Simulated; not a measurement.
Relaxed hypothetical Pd (simple cubic):

```xyz
2
Lattice="5.1311 0.0000 0.0000 2.5655 2.5655 0.0000 0.0000 0.0000 2.5655" Properties=species:S:1:pos:R:3 pbc="T T T"
Pd     0.0000     0.0000     0.0000
Pd     2.5655     0.0000     0.0000
```

Two modes at M = (0.5, 0.5, 0.0) (DFPT: 89i cm⁻¹ and 204 cm⁻¹) are frozen in together at fixed cell: atom i moves by Q₁·u₁ + Q₂·u₂. The undisplaced cell, held in its symmetry, isn't the lowest point of the map. (q is in reciprocal vectors of the primitive cell; the cell shown is doubled to hold the pattern.)

```tsv
atom	u₁	u₂
Pd1	(0.000, 0.000, 1.000)	(0.000, -1.000, 0.000)
Pd2	(0.000, 0.000, -1.000)	(0.000, 1.000, 0.000)
```

These are PBEsol (plane waves to 420 eV, PAW, scalar-relativistic) values and carry that method's errors. k mesh 14×14×14 (Γ-centred), Fermi-Dirac smearing 0.05 eV. Compression counts positive. With partly filled bands, energies and forces of such displacements shift with the k mesh and the smearing. Pd is run without spin polarisation. Pd was placed on the given prototype; in this space group it isn't among the measured cells at hand, so it is a hypothetical phase, unless it forms under other conditions; the measured ambient cells at hand have space group No. 225. Pd was relaxed with its symmetry unable to fall. The last digit holds for this mesh only.

Changes of P (GPa) from the point Q₁ = 0.000 Å, Q₂ = 0.000 Å when one coordinate moves alone (two changes are said to add if the coupling is within 5 % of the smaller one, nearly so within 20 %):

```tsv
point	change
Q₁ = 0.000 Å, Q₂ = -0.090 Å	2.84
Q₁ = 0.000 Å, Q₂ = -0.060 Å	1.24
Q₁ = 0.000 Å, Q₂ = -0.030 Å	0.31
Q₁ = -0.594 Å, Q₂ = 0.000 Å	-12.88
Q₁ = -0.396 Å, Q₂ = 0.000 Å	-8.74
Q₁ = -0.198 Å, Q₂ = 0.000 Å	-2.56
Q₁ = 0.198 Å, Q₂ = 0.000 Å	-2.56
Q₁ = 0.396 Å, Q₂ = 0.000 Å	-8.74
Q₁ = 0.594 Å, Q₂ = 0.000 Å	-12.88
Q₁ = 0.000 Å, Q₂ = 0.030 Å	0.31
Q₁ = 0.000 Å, Q₂ = 0.060 Å	1.24
Q₁ = 0.000 Å, Q₂ = 0.090 Å	2.84
```

Task: What is the change at Q₁ = 0.396 Å, Q₂ = -0.060 Å, where both move, and how far is it from the sum?

Result: The sum of the single changes is -8.74 + (1.24) = -7.50; the calculation gives -7.78, so the coupling contributes -0.28 (over 20 % of the smaller single change, not additive).

Task: What is the change at Q₁ = -0.594 Å, Q₂ = -0.060 Å, where both move, and how far is it from the sum?

Result: The sum of the single changes is -12.88 + (1.24) = -11.64; the calculation gives -12.11, so the coupling contributes -0.47 (over 20 % of the smaller single change, not additive).

(For displaced atoms, the force is minus the slope of the energy, and its curvature is a force constant, which sets phonon frequencies.)
